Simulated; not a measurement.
PbS:
```yaml
crystal:
  lattice:
    - [0.00000, 2.97558, 2.97558]
    - [2.97558, 0.00000, 2.97558]
    - [2.97558, 2.97558, 0.00000]
  atoms:
    - { symbol: Pb, position: [0.50000, 0.50000, 0.50000] }
    - { symbol: S, position: [0.00000, 0.00000, 0.00000] }
```

Relaxed with r²SCAN+D4.

Give charges and volumes of the independent atoms from Bader basins, r²SCAN+D4 in a plane-wave PAW code.



```
atom  Bader charge (e)  Bader volume (Å³)
----  ----------------  -----------------
Pb1              +1.06               24.4
S2               -1.06               28.3
```

Space group Fm-3m (rock salt). The cell was relaxed with r²SCAN+D4 under the symmetry of its start. Spin–orbit coupling is left out wherever it is not named.

Potentials: the later of the program's two PAW sets.
